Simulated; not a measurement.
Input file for the program:

Input:
```yaml
crystal:
  lattice:
    - [0.0, 4.01324, 4.01324]
    - [4.01324, 0.0, 4.01324]
    - [4.01324, 4.01324, 0.0]
  atoms:
    - { symbol: Bi, position: [0.5, 0.5, 0.5] }
    - { symbol: Bi, position: [0.75, 0.75, 0.75] }
    - { symbol: Au, position: [0.125, 0.125, 0.625] }
    - { symbol: Au, position: [0.125, 0.625, 0.125] }
    - { symbol: Au, position: [0.125, 0.125, 0.125] }
    - { symbol: Au, position: [0.625, 0.125, 0.125] }
kpoints:
  mp_grid: { grid: [9, 9, 9] }
hamiltonian:
  xc: r2scan
  pseudopotentials: { kind: paw }
scf:
  occupations: { method: gaussian, width: 0.1 }
relax:
  f_tol: 0.01
  max_steps: 60
  cell: { stress_tol: 0.008 }
output: { eigenvalues: true }
```

Output (shortened):

```
Pseudopotential: Bi, paw, valence charge 15
Pseudopotential: Au, paw, valence charge 19
Functional definition: r2SCAN
Crystal: 6 atoms, lattice volume = 129.275 Å³
Basis set: ecut = 500 eV, 3287 PW (Γ), exchange–correlation on 180×180×180 points (64 copies of the dense FFT grid, shifted against one another)
Bands: 64, of which v1, the nominal top of the filled ones, is band 53 counted from 1 (52 counted from 0)
Symmetry: 48 space group operations
Space group: Fd-3m (ITA 227), of the structure as read, at distance tolerance 5.1e-5 Å
k-points: 35 of 729
SCF iter   1: F=—  HF=-77476.054198 eV  |F-HF|=—  |Δ(HF+E_count)|=         —  Δρ=1.12e-2  dr2=2.36e-1  dr2_τ=2.62e-2  ethr=1.77e-3  ⟨swp⟩=6.3  Hψ=8238  notcnv=0  defer=28
preconditioner: auto → Kerker (q_TF=auto, 2.640 Å⁻¹)
SCF iter   2: F=—  HF=-77476.027836 eV  |F-HF|=—  |Δ(HF+E_count)|=   2.64e-2  Δρ=4.28e-3  dr2=4.17e-2  dr2_τ=4.58e-3  ethr=2.22e-4  ⟨swp⟩=2.2  Hψ=3415  notcnv=0  defer=52
SCF iter   3: F=—  HF=-77476.028051 eV  |F-HF|=—  |Δ(HF+E_count)|=   2.14e-4  Δρ=1.68e-3  dr2=6.08e-3  dr2_τ=1.55e-4  ethr=3.93e-5  ⟨swp⟩=2.0  Hψ=2533  notcnv=0  defer=52
SCF iter   4: F=—  HF=-77476.029338 eV  |F-HF|=—  |Δ(HF+E_count)|=   1.29e-3  Δρ=5.74e-4  dr2=3.67e-4  dr2_τ=1.73e-5  ethr=5.73e-6  ⟨swp⟩=2.0  Hψ=3030  notcnv=0  defer=52
SCF iter   5: F=—  HF=-77476.029516 eV  |F-HF|=—  |Δ(HF+E_count)|=   1.78e-4  Δρ=2.11e-4  dr2=7.48e-5  dr2_τ=5.96e-6  ethr=3.46e-7  ⟨swp⟩=2.0  Hψ=3940  notcnv=0  defer=52
SCF iter   6: F=—  HF=-77476.029653 eV  |F-HF|=—  |Δ(HF+E_count)|=   1.37e-4  Δρ=2.90e-5  dr2=8.34e-7  dr2_τ=3.93e-8  ethr=7.06e-8  ⟨swp⟩=2.0  Hψ=2964  notcnv=0  defer=53
SCF iter   7: F=—  HF=-77476.029653 eV  |F-HF|=—  |Δ(HF+E_count)|=   5.08e-7  Δρ=9.91e-6  dr2=1.41e-7  dr2_τ=1.22e-8  ethr=9.43e-11  ⟨swp⟩=10.8  Hψ=11981  notcnv=0
SCF iter   8: F=-77476.029653 eV  HF=-77476.029653 eV  |F-HF|=3.48e-9  |Δ(HF+E_count)|=   7.53e-8  Δρ=2.28e-6  dr2=7.22e-9  dr2_τ=7.14e-10  ethr=9.43e-11  ⟨swp⟩=4.0  Hψ=7033  notcnv=0
SCF 1 converged in 8 iterations: F = -77476.029653 eV  dr2 = 7.22e-9
relax step   1: F+E_penalty+E_count = -77476.02965346 eV  Δ(F+E_penalty+E_count) = +0.000e0 eV  max|allowed force component| = 1.234e-17 eV/Å  Δτ_max = 0.0000 Å  P = -0.038 GPa  Ω = 129.275 Å³  (8 SCF iters, dr2 threshold 1.00e-7 eV, accepted)
Crystal: 6 atoms, lattice volume = 129.171 Å³
iter 1 solved again at ethr=2.07e-8 eV; its pass at ethr=3.10e-3 eV (dr2=2.20e-5 eV) is discarded
SCF iter   1: F=—  HF=-77476.029415 eV  |F-HF|=—  |Δ(HF+E_count)|=         —  Δρ=1.06e-4  dr2=2.55e-5  dr2_τ=8.14e-5  ethr=2.07e-8  ⟨swp⟩=2.2  Hψ=8888  notcnv=0
preconditioner: auto → Kerker (q_TF=auto, 2.640 Å⁻¹)
SCF iter   2: F=—  HF=-77476.029523 eV  |F-HF|=—  |Δ(HF+E_count)|=   1.07e-4  Δρ=3.35e-5  dr2=2.73e-6  dr2_τ=7.19e-7  ethr=2.07e-8  ⟨swp⟩=2.0  Hψ=3714  notcnv=0
SCF iter   3: F=—  HF=-77476.029682 eV  |F-HF|=—  |Δ(HF+E_count)|=   1.59e-4  Δρ=1.98e-5  dr2=1.32e-6  dr2_τ=2.45e-8  ethr=2.58e-9  ⟨swp⟩=1.0  Hψ=2240  notcnv=0
SCF iter   4: F=—  HF=-77476.029681 eV  |F-HF|=—  |Δ(HF+E_count)|=   2.98e-7  Δρ=3.36e-6  dr2=3.49e-8  dr2_τ=1.50e-9  ethr=1.25e-9  ⟨swp⟩=2.8  Hψ=3828  notcnv=0
SCF iter   5: F=-77476.029681 eV  HF=-77476.029681 eV  |F-HF|=5.53e-10  |Δ(HF+E_count)|=   3.77e-9  Δρ=9.40e-7  dr2=1.25e-9  dr2_τ=6.91e-11  ethr=3.33e-12  ⟨swp⟩=3.0  Hψ=9285  notcnv=0
SCF 2 converged in 5 iterations: F = -77476.029681 eV  dr2 = 1.25e-9
relax step   2: F+E_penalty+E_count = -77476.02968140 eV  Δ(F+E_penalty+E_count) = -2.794e-5 eV  max|allowed force component| = 1.033e-16 eV/Å  Δτ_max = 0.0000 Å  P = +0.052 GPa  Ω = 129.171 Å³  energy of the carried Pulay correction = +3.280e-5 eV  (5 SCF …
Crystal: 6 atoms, lattice volume = 129.232 Å³
iter 1 solved again at ethr=6.95e-9 eV; its pass at ethr=3.10e-3 eV (dr2=7.36e-6 eV) is discarded
SCF iter   1: F=—  HF=-77476.029632 eV  |F-HF|=—  |Δ(HF+E_count)|=         —  Δρ=6.20e-5  dr2=8.62e-6  dr2_τ=2.76e-5  ethr=6.95e-9  ⟨swp⟩=2.1  Hψ=8888  notcnv=0
preconditioner: auto → Kerker (q_TF=auto, 2.640 Å⁻¹)
SCF iter   2: F=—  HF=-77476.029672 eV  |F-HF|=—  |Δ(HF+E_count)|=   4.01e-5  Δρ=1.95e-5  dr2=9.06e-7  dr2_τ=2.46e-7  ethr=6.95e-9  ⟨swp⟩=2.0  Hψ=3721  notcnv=0
SCF iter   3: F=—  HF=-77476.029672 eV  |F-HF|=—  |Δ(HF+E_count)|=   5.13e-8  Δρ=1.15e-5  dr2=4.41e-7  dr2_τ=8.40e-9  ethr=8.55e-10  ⟨swp⟩=1.0  Hψ=2240  notcnv=0
SCF iter   4: F=—  HF=-77476.029672 eV  |F-HF|=—  |Δ(HF+E_count)|=   9.96e-8  Δρ=1.96e-6  dr2=1.17e-8  dr2_τ=4.66e-10  ethr=4.16e-10  ⟨swp⟩=2.9  Hψ=3966  notcnv=0
SCF iter   5: F=—  HF=-77476.029672 eV  |F-HF|=—  |Δ(HF+E_count)|=   1.38e-9  Δρ=5.42e-7  dr2=4.20e-10  dr2_τ=2.62e-11  ethr=1.10e-11  ⟨swp⟩=2.0  Hψ=3189  notcnv=0
SCF iter   6: F=—  HF=-77476.029672 eV  |F-HF|=—  |Δ(HF+E_count)|=  1.46e-10  Δρ=1.70e-7  dr2=3.82e-11  dr2_τ=1.20e-12  ethr=1.00e-12  ⟨swp⟩=2.0  Hψ=3190  notcnv=0
SCF iter   7: F=—  HF=-77476.029672 eV  |F-HF|=—  |Δ(HF+E_count)|=  8.73e-11  Δρ=5.52e-8  dr2=4.27e-12  dr2_τ=2.19e-13  ethr=1.00e-12  ⟨swp⟩=1.0  Hψ=2240  notcnv=0
SCF iter   8: F=-77476.029672 eV  HF=-77476.029672 eV  |F-HF|=2.91e-11  |Δ(HF+E_count)|=    0.00e0  Δρ=1.06e-8  dr2=1.65e-13  dr2_τ=1.05e-14  ethr=1.00e-12  ⟨swp⟩=5.0  Hψ=8769  notcnv=0
SCF 3 converged in 8 iterations: F = -77476.029672 eV  dr2 = 1.65e-13
relax step   3: F+E_penalty+E_count = -77476.02967227 eV  Δ(F+E_penalty+E_count) = -1.881e-5 eV  max|allowed force component| = 1.218e-16 eV/Å  Δτ_max = 0.0000 Å  P =  0.000 GPa  Ω = 129.232 Å³  energy of the carried Pulay correction = +1.369e-5 eV  (8 SCF iters, accepted)
Crystal: 6 atoms, lattice volume = 129.232 Å³
iter 1 solved again at ethr=4.76e-8 eV; its pass at ethr=3.10e-3 eV (dr2=5.05e-5 eV) is discarded
SCF iter   1: F=—  HF=-77476.029521 eV  |F-HF|=—  |Δ(HF+E_count)|=         —  Δρ=3.66e-7  dr2=1.40e-10  dr2_τ=3.54e-11  ethr=4.76e-8  ⟨swp⟩=4.1  Hψ=15353  notcnv=0
preconditioner: auto → Kerker (q_TF=auto, 2.640 Å⁻¹)
SCF iter   2: F=—  HF=-77476.029672 eV  |F-HF|=—  |Δ(HF+E_count)|=   1.52e-4  Δρ=2.31e-7  dr2=6.90e-11  dr2_τ=4.89e-11  ethr=1.00e-12  ⟨swp⟩=3.9  Hψ=6508  notcnv=0
SCF iter   3: F=—  HF=-77476.029672 eV  |F-HF|=—  |Δ(HF+E_count)|=  2.91e-11  Δρ=1.29e-7  dr2=1.96e-11  dr2_τ=4.85e-12  ethr=1.00e-12  ⟨swp⟩=1.0  Hψ=2240  notcnv=0
SCF iter   4: F=—  HF=-77476.029672 eV  |F-HF|=—  |Δ(HF+E_count)|=  4.37e-11  Δρ=7.17e-8  dr2=5.56e-12  dr2_τ=1.31e-12  ethr=1.00e-12  ⟨swp⟩=1.0  Hψ=2240  notcnv=0
SCF iter   5: F=—  HF=-77476.029672 eV  |F-HF|=—  |Δ(HF+E_count)|=  4.37e-11  Δρ=4.61e-8  dr2=2.19e-12  dr2_τ=5.66e-13  ethr=1.00e-12  ⟨swp⟩=1.0  Hψ=2240  notcnv=0
SCF iter   6: F=-77476.029672 eV  HF=-77476.029672 eV  |F-HF|=1.46e-11  |Δ(HF+E_count)|=  5.82e-11  Δρ=2.35e-8  dr2=5.95e-13  dr2_τ=1.40e-13  ethr=1.00e-12  ⟨swp⟩=5.6  Hψ=8054  notcnv=0
SCF 4 converged in 6 iterations: F = -77476.029672 eV  dr2 = 5.95e-13
relax step   4: F+E_penalty+E_count = -77476.02967227 eV  Δ(F+E_penalty+E_count) = -1.310e-10 eV  max|allowed force component| = 1.164e-16 eV/Å  Δτ_max = 0.0000 Å  P =  0.000 GPa  Ω = 129.232 Å³  stress off target by 7.58e-5 GPa  SCF on the basis re-selected …
basis re-selected at this cell: Δ(F+E_penalty+E_count) = -1.310e-10 eV, ΔP =  0.000 GPa vs the last step
the relaxation is at rest under the 48 symmetry operations that the run kept from its start: a minimum is not shown …
SCF converged after 6 iterations
Stability not checked: this state was not tested for a lower state beside it, because too few of the mixer's solves of this state at the end of the SCF gave a …
Free energy (F): -77476.029672 eV
Harris-Foulkes:  -77476.029672 eV  (|F-HF|=1.46e-11)
Internal energy: -77476.023616 eV  (E = F + TS)
E sigma→0 (E₀):  -77476.026644 eV
Entropy (-TS):   -0.006056 eV (-1.009 meV/atom)
Fermi energy:    16.456845 eV
--- Per-component energies (eV) ---
  E_band       = -1253.224702
  E_kinetic    = 3023.087016
  E_local      = -11186.356290  (includes V_loc(G=0)·N_el)
  E_nonlocal   = 1424.521975
  E_hartree    = 4506.450312
  E_xc         = -1155.669265
  E_vxc        = -1543.054478  (∫ρ·V_xc dr)
  E_paw        = -60300.038242  (= ΣΔE_a)
  E_vpaw       = -2090.477082  (= ΣTr[D̂ρ^β])
  E_aug_tail   = 0.002352  (compensation charges beyond the density's cutoff)
  E_vtau       = 106.151266  (kinetic-family band-sum trace: ∫τ·v_τ [+ j·A + Jᵃ·Aᵃ] dr)
  E_ewald      = -13789.067273
  E_core_change = 1.045800  (= ΣΔE_core)
  E_smearing   = -0.006056  (= −TS)
  E_closure    = 0.000000  (closes the sum)
  Σ components = -77476.029672   (vs F -77476.029672, Δ=0.00e0)
  [band-id]    e_kinetic+e_local+e_nonlocal+2·e_hartree+e_vxc+e_vpaw+e_augmentation_tail+e_vtau = -1253.224617   (vs E_band -1253.224702, Δ=8.55e-5)
--- Forces (eV/Å), atoms counted from 1 ---
  atom   1  Bi     0.00000000     0.00000000     0.00000000
  atom   2  Bi     0.00000000     0.00000000     0.00000000
  atom   3  Au     0.00000000     0.00000000     0.00000000
  atom   4  Au     0.00000000     0.00000000     0.00000000
  atom   5  Au     0.00000000     0.00000000     0.00000000
  atom   6  Au     0.00000000     0.00000000     0.00000000
  max |Σ_I F_I| component: 3.70e-17 eV/Å
--- Stress (GPa, compression-positive) ---
       -0.000076       0.000000       0.000000
        0.000000      -0.000076       0.000000
        0.000000       0.000000      -0.000076
  P = ⅓ Tr σ = -0.0001 GPa (-0.001 kbar)
--- Band table (eV; the first three rows and the last of 35) ---
  k-point 0: bands = ["-91.1647", "-91.1532", "-91.1532", "-91.1532", "-42.2113", "-42.0801", "-42.0801", "-42.0801", "-42.0369", "-42.0369", "-41.9547", "-41.9547", "-41.9547", "-41.9471", "-41.9471", "-41.9471", "-7.5334", "-7.5334", "-7.5334", "-7.5145", …
  k-point 1: bands = ["-91.1645", "-91.1534", "-91.1532", "-91.1532", "-42.2066", "-42.0791", "-42.0781", "-42.0781", "-42.0358", "-42.0358", "-41.9572", "-41.9572", "-41.9548", "-41.9529", "-41.9478", "-41.9478", "-7.5351", "-7.5351", "-7.5322", "-7.5123", …
  k-point 2: bands = ["-91.1638", "-91.1542", "-91.1532", "-91.1532", "-42.1942", "-42.0756", "-42.0730", "-42.0730", "-42.0320", "-42.0320", "-41.9692", "-41.9654", "-41.9654", "-41.9547", "-41.9487", "-41.9487", "-7.5381", "-7.5381", "-7.5294", "-7.5079", …
  k-point 34: bands = ["-91.1597", "-91.1582", "-91.1532", "-91.1532", "-42.1280", "-42.1041", "-42.0449", "-42.0406", "-42.0225", "-42.0155", "-42.0025", "-41.9988", "-41.9809", "-41.9680", "-41.9652", "-41.9627", "-7.5499", "-7.5483", "-7.5027", "-7.4901", …
--- Relaxed structure (3 steps of the walk, 2 accepted, 1 SCFs on fresh bases) ---
  F+E_penalty+E_count = -77476.02967227 eV   max|allowed force component| = 1.164e-16 eV/Å   (the final SCF, on the basis selected at the relaxed cell)
  cell:  # Å, volume = 129.2316 Å³
    - [0.0, 4.01278788790942, 4.01278788790942]
    - [4.01278788790942, 0.0, 4.01278788790942]
    - [4.01278788790942, 4.01278788790942, 0.0]
  atoms:
    - { symbol: Bi, position: [0.5, 0.5, 0.5] }
    - { symbol: Bi, position: [0.75, 0.75, 0.75] }
    - { symbol: Au, position: [0.125, 0.125, 0.625] }
    - { symbol: Au, position: [0.125, 0.625, 0.125] }
    - { symbol: Au, position: [0.125, 0.125, 0.125] }
    - { symbol: Au, position: [0.625, 0.125, 0.125] }
```

Cost: very roughly 2.7 core-minutes on shared cores.

The first step of the workflow began from a Materials Project structure, measured or hypothetical; the Crystallography Open Database files this formula in space group No. 227, but the cells were not matched. Its standing as an ambient phase is unchecked. Symmetry was held in the r²SCAN relaxation; whether a distortion lowers the energy is not shown. Spin–orbit coupling is left out wherever it is not named.

Potentials: the later of the program's two PAW sets.

The program is a plane-wave DFT code.
